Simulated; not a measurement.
ScMo3C (anti-perovskite, Pm-3m) at seven volumes, PBE (plane waves, PAW), scaled uniformly. One row is withheld.

```tsv
V (Å³/atom)	P (GPa)
13.742	24.29
14.195	14.92
14.648	6.88
15.101	0.00
15.554	?
16.007	-10.93
16.460	-15.24
```

### Question
Fit the shown pressures and predict the withheld one.

### Answer
Third-order Birch–Murnaghan: P = (3/2)B₀(x^(7/2) − x^(5/2))[1 + (3/4)(B′ − 4)(x − 1)] with x = (V₀/V)^(2/3). Least squares on the six rows gives V₀ = 15.102 Å³/atom, B₀ = 211.7 GPa, B′ = 4.15. At V = 15.554, x = 0.9805 and P = -5.87 GPa. The run itself gave -5.89 GPa.

The start of the workflow was typed in or built on a structure type; neither database checked (COD, Materials Project) lists it. Its standing as an ambient phase is unchecked. Symmetry was held in the PBE relaxation; whether a distortion lowers the energy is not shown. The run is not spin-polarised.

Potentials: the earlier of the program's two PAW sets.
